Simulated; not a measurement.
A starting guess for Rh:

```
CELL_PARAMETERS angstrom
      0.00000     1.90000     1.90000
      1.90000     0.00000     1.90000
      1.90000     1.90000     0.00000
ATOMIC_POSITIONS crystal
  Rh 0.00000 0.00000 0.00000
```

### Question
What pressure does DFT-PBE with PAW potentials find here?

### Answer
6.4 GPa.

### Question
Cell and atoms are relaxed under the start's symmetry. What changes?

### Answer
The volume grows by 2.4 % and the energy changes by -6 meV/atom; space group Fm-3m. Structure at the end of this first relaxation, on a 15×15×15 k-mesh:
```
CELL_PARAMETERS angstrom
      0.00000     1.91489     1.91489
      1.91489     0.00000     1.91489
      1.91489     1.91489     0.00000
ATOMIC_POSITIONS crystal
  Rh 0.00000 0.00000 0.00000
```

The cell was relaxed with PBE under the symmetry of its start. The run is not spin-polarised.

Potentials: the later of the program's two PAW sets.
